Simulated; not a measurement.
An input:

Input:
```yaml
crystal:
  lattice:
    - [2.4492035278, 1.4140483161, 4.1708775157]
    - [-2.4492035278, 1.4140483161, 4.1708775157]
    - [0.0, -2.8280966321, 4.1708775157]
  atoms:
    - { symbol: B, position: [0.0098681336, 0.6544072037, 0.0098681336] }
    - { symbol: B, position: [0.9901318664, 0.3455927963, 0.9901318664] }
    - { symbol: B, position: [0.0098681336, 0.0098681336, 0.6544072037] }
    - { symbol: B, position: [0.9901318664, 0.9901318664, 0.3455927963] }
    - { symbol: B, position: [0.6544072037, 0.0098681336, 0.0098681336] }
    - { symbol: B, position: [0.3455927963, 0.9901318664, 0.9901318664] }
    - { symbol: B, position: [0.2205177348, 0.6317393968, 0.2205177348] }
    - { symbol: B, position: [0.7794822652, 0.3682606032, 0.7794822652] }
    - { symbol: B, position: [0.2205177348, 0.2205177348, 0.6317393968] }
    - { symbol: B, position: [0.7794822652, 0.7794822652, 0.3682606032] }
    - { symbol: B, position: [0.6317393968, 0.2205177348, 0.2205177348] }
    - { symbol: B, position: [0.3682606032, 0.7794822652, 0.7794822652] }
kpoints:
  mp_grid: { grid: [7, 7, 7] }
  band_path:
    path:
      - [[0.0, 0.0, 0.0], [0.5, 0.5, 0.5], [0.7567062375, 0.2432937625, 0.5]]  # Γ-T-H_2
      - [[0.5, -0.2432937625, 0.2432937625], [0.5, 0.0, 0.0], [0.0, 0.0, 0.0], [0.3716468813, -0.3716468813, 0.0]]  # H_0-L-Γ-S_0
      - [[0.6283531187, 0.0, 0.3716468813], [0.5, 0.0, 0.5], [0.0, 0.0, 0.0]]  # S_2-F-Γ
      - [VBM, CBM]
    npoints: 16
hamiltonian:
  xc: r2scan
  pseudopotentials: { paw: { folder: ./paw }, kind: paw }
scf:
  n_extra_bands: 24
  convergence: { dr2_threshold: 0.0000000001 }
  occupations: { method: fixed }
checkpoint: { write: static.run }
output:
  forces: true
  stress: true
  eigenvalues: true
  cutoff_correction: 700 eV
  dos:
    e_range: [-15.0, 12.0]
    de: 0.05
    nscf_kmesh: { grid: [11, 11, 11] }
    projected: { site_lists: { cell: [B] } }
```

Q: How many symmetry operations and irreducible k-points will the run report?

A: 12 operations, 44 of 343 k-points.

Q: With a cutoff of 500 eV, how many plane waves at Γ?

A: 2193.

It took around 90 core-seconds (rough) on shared server cores.

Space group R-3m (α-B12). The r²SCAN relaxation kept the symmetry of its start.

Potentials: the earlier of the program's two PAW sets. The files were generated under PBE; for other functionals the program regenerates the frozen cores, and for LDA and PBEsol the local potential too.

The program is a plane-wave DFT code.
